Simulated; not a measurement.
Relaxed-ion elastic tensor of TaRu (CsCl type, Pm-3m) in GPa (Voigt order), DFT-PBE with PAW potentials; density 14.66 g/cm³, 15.98 Å³ per atom.

|  | 1 | 2 | 3 | 4 | 5 | 6 |
|---|---|---|---|---|---|---|
| 1 | 152 | 301 | 301 | 0.0 | 0.0 | 0.0 |
| 2 | 301 | 152 | 301 | 0.0 | 0.0 | 0.0 |
| 3 | 301 | 301 | 152 | 0.0 | 0.0 | 0.0 |
| 4 | 0.0 | 0.0 | 0.0 | 81.5 | 0.0 | 0.0 |
| 5 | 0.0 | 0.0 | 0.0 | 0.0 | 81.5 | 0.0 |
| 6 | 0.0 | 0.0 | 0.0 | 0.0 | 0.0 | 81.5 |

Task: Is the crystal mechanically stable?

Result: No: the smallest eigenvalue of C is -148 GPa.

The first step of the workflow began from a Materials Project structure, measured or hypothetical; the Crystallography Open Database files this formula in space group No. 221, but the cells were not matched. Its standing as an ambient phase is unchecked. Symmetry was held in the PBE relaxation. At this level the phase is mechanically unstable. No spin polarisation was allowed. As this level gives no gap, shear constants depend on the k-mesh and smearing (Fermi–Dirac, 0.1 eV here). On the denser mesh and wider smearing of the elastic run this cell carries a stress of 0.4 GPa. Scalar-relativistic: spin–orbit coupling is off unless named, which matters more the heavier the elements.

Potentials: the later of the program's two PAW sets.
